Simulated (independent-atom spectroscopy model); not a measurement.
## Rb₃CrF₆: electron backscattering and penetration

Material: Rb₃CrF₆, density 3.828 g/cm³ (from a DFT-relaxed cell). Monte Carlo simulation with 6000 electron tracks, free-atom Dirac elastic cross sections and the Joy-Luo stopping power; no straggling, secondaries or channelling.

Beam tilt 0° from the normal.

| beam (keV) | backscatter coefficient | mean exit energy / beam energy | depth holding 99 % of tracks (nm) | median deposition depth (nm) | radius holding 90 % of exits (nm) |
| --- | --- | --- | --- | --- | --- |
| 2 | 0.27 | 0.67 | 64 | 20 | 32 |
| 30 | 0.28 | 0.67 | 4800 | 1600 | 2800 |
| 50 | 0.28 | 0.67 | 11000 | 3700 | 6800 |

Run: 1.8 s of CPU time on 1 thread of Intel(R) Xeon(R) Processor @ 2.60GHz (shared host), peak memory 0.87 GiB.
